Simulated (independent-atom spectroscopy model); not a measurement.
**X-ray reflectivity of SnO₂ / MgO**

Calculated: specular X-ray reflectivity by Parratt recursion with Névot-Croce roughness and Henke factors; no beam divergence or background; θ is the grazing angle of incidence, not 2θ. Photon energy 17479.3 eV; layers from the top.

```tsv
layer	density (g/cm³)	thickness (nm)	roughness of its top (nm)
SnO₂	6.89	4.44	0.56
MgO	3.58	substrate	0.38
```

(θ (°), log₁₀ R): (0.100, -0.02), (0.150, -0.58), (0.200, -1.07), (0.250, -1.47), (0.300, -1.89), (0.350, -2.34), (0.400, -2.88), (0.450, -3.54), (0.500, -3.99), (0.550, -3.86), (0.600, -3.75), (0.650, -3.78), (0.700, -3.92), (0.750, -4.15), (0.800, -4.50), (0.850, -5.01), (0.900, -5.89), (0.950, -6.51), (1.000, -5.74), (1.050, -5.52), (1.100, -5.50), (1.150, -5.62), (1.200, -5.83), (1.250, -6.16), (1.300, -6.63), (1.350, -7.23), (1.400, -7.46), (1.450, -7.22), (1.500, -7.10), (1.550, -7.12), (1.600, -7.24), (1.650, -7.43), (1.700, -7.68), (1.750, -7.97), (1.800, -8.22), (1.850, -8.39), (1.900, -8.48), (1.950, -8.56), (2.000, -8.67), (2.050, -8.82), (2.100, -9.00)

The reflectivity stays below one half from 0.15° on. Away from its ends the grid shows 3 minima deeper than 0.02 in log₁₀ R, and log₁₀ R is -9.0 at 2.1°.
